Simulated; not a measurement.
With PBEsol in a plane-wave PAW code, SiMo$_{2}$C in the hexagonal phase (P6_3/mmc; Si on 2d, Mo on 4f, C on 2a) relaxes to a = 3.071 Å, c = 12.336 Å. C has 6 nearest neighbours from 2.11 Å (octahedral). Its formation energy from the elements is -0.20 eV/atom, with no fitted shifts.

Electronic character: metallic (no gap). Gap from PBEsol with spin–orbit coupling: none (metallic).

An equation-of-state fit gives a bulk modulus of 236 GPa. The relaxed-ion elastic constants in GPa are C11 = 332, C12 = 158, C13 = 209, C33 = 369, C44 = 140. The elastic constants imply a Debye temperature near 517 K.

The start of the workflow was typed in or built on a structure type; neither database checked (COD, Materials Project) lists it. Its standing as an ambient phase is unchecked. The cell was relaxed with PBEsol under the symmetry of its start; its stability against distortions is not shown here. The run is not spin-polarised. As this level gives no gap, shear constants depend on the k-mesh and smearing (Fermi–Dirac, 0.1 eV here). The references are the lowest solids computed at this level, not always the standard phases. Scalar-relativistic: spin–orbit coupling is off unless named, which matters more the heavier the elements.

Potentials: the earlier of the program's two PAW sets. The files were generated under PBE; for other functionals the program regenerates the frozen cores, and for LDA and PBEsol the local potential too.
